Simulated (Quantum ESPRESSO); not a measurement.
```
CELL_PARAMETERS angstrom
      4.01969     0.00000     0.00000
      0.00000     4.01969     0.00000
      0.00000     0.00000     5.92066
ATOMIC_POSITIONS crystal
  Y  0.50000 0.00000 0.68357
  Y  0.00000 0.50000 0.31643
  O  0.00000 0.00000 0.50000
  O  0.50000 0.50000 0.50000
  Cl 0.50000 0.50000 0.00000
  F  0.00000 0.00000 0.00000
```
The cell was made here from a computed Materials Project entry: one of 2 F replaced by Cl, cell and atoms relaxed (PBE without dispersion, pw.x of a modified build of Quantum ESPRESSO, symmetry kept). The parent is YOF in P4/nmm; whether this form has been observed was not checked. The swapped cell is a model, not a known phase. Stability against distortions was not tested. The run has no spin polarisation.

A lattice sum over point charges, one formal value an element (Y +3, O -2, F -1, Cl -1), with no Sternheimer factor, costs far less than a self-consistent run. Taken along the main axis of each site's self-consistent tensor, it gives:

```csv
site,"V along that axis, point charges (a.u.)"
O1 (atom 3),-0.023
O2 (atom 4),-0.023
Cl (atom 5),0.016
F (atom 6),0.016
```

Task: How do the values of a PBE PAW density (pw.x of Quantum ESPRESSO, JTH datasets) with the all-electron reconstruction of Petrilli and co-workers compare?

Result: 
```
site  Vzz, PAW (a.u.)  PAW over point charges
----  ---------------  ----------------------
O1             -0.060                     2.6
O2             -0.069                     3.0
Cl              0.271                      17
F               0.373                      24
```
  Cores are frozen. Against all-electron runs on small test molecules, this scheme's |Vzz| missed by −2 to +6 % on O, −3 to −9 % on Cl, −6 to +4 % (−29 % in KF) on F. Y had no test against all-electron runs. Where η passes 0.9 the sign of Vzz means little.
